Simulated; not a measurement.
# CaPd and its competing phases

Method: DFT PBE, scalar-relativistic, plane waves, PAW. All cells share a 420 eV cutoff and Γ-centred k meshes spaced at most about 0.3 Å⁻¹ (about 0.25 or finer for metals, 2π included). No spin polarisation.

Formation energies are uncorrected and refer to the elements' standard structures at the same level.

Temperature and zero-point effects are left out.

The competitors are the elements and 7 reference phases of this chemical system (from databases or known types: Ca3Pd, Ca3Pd2, Ca5Pd2, CaPd, CaPd2, CaPd3, CaPd5), relaxed at the same level; other known phases may be missing.

The candidate was reached from: thin slice cut from a crystal along (110). This is a two-dimensional sheet: the third axis spans vacuum and isn't periodic.

```
CELL_PARAMETERS angstrom
3.97256 0.00000 0.00000
0.00000 4.01320 0.00000
0.00000 0.00000 23.80000
ATOMIC_POSITIONS crystal
Ca 0.00000 0.00000 0.29412
Pd 0.50000 0.50000 0.29412
```

Question: Where does it stand against these competitors?

Answer: Not the lowest form: another structure of the same formula lies lower. Its formation energy is 0.087 eV/atom. The lowest competing phase at this composition is this:

| phase | space group | source | share of atoms | ΔE_f (eV/atom) |
| --- | --- | --- | --- | --- |
| CaPd | Pm-3m (No. 221) | Materials Project | 1.0000 | -0.664 |

The candidate lies 0.75 eV/atom above this phase. The rivals are bulk phases, so the margin includes the cost of making a free sheet.
